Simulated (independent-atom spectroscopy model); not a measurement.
# Neutron scattering length density of YbMn₂Ge₂

Material: YbMn₂Ge₂, density 7.949 g/cm³ (from a cell in the Crystallography Open Database). Computed from tabulated neutron scattering lengths and cross sections; absorption goes as the wavelength, and magnetic scattering is left out.

Wavelength 6 Å.

| Quantity | Value |
| --- | --- |
| Scattering length density | 2.38 × 10⁻⁶ Å⁻² |
| Critical q | 0.0109 Å⁻¹ |
| Absorption coefficient | 2.46 cm⁻¹ |
| Incoherent coefficient | 0.0577 cm⁻¹ |
| N × coherent cross section (no crystal structure) | 0.445 cm⁻¹ |
| 1/e length, absorption and incoherent | 3.98 mm |
| X-ray scattering length density at Cu Kα (rₑNΣf₁, Henke) | 54.6 × 10⁻⁶ Å⁻² |
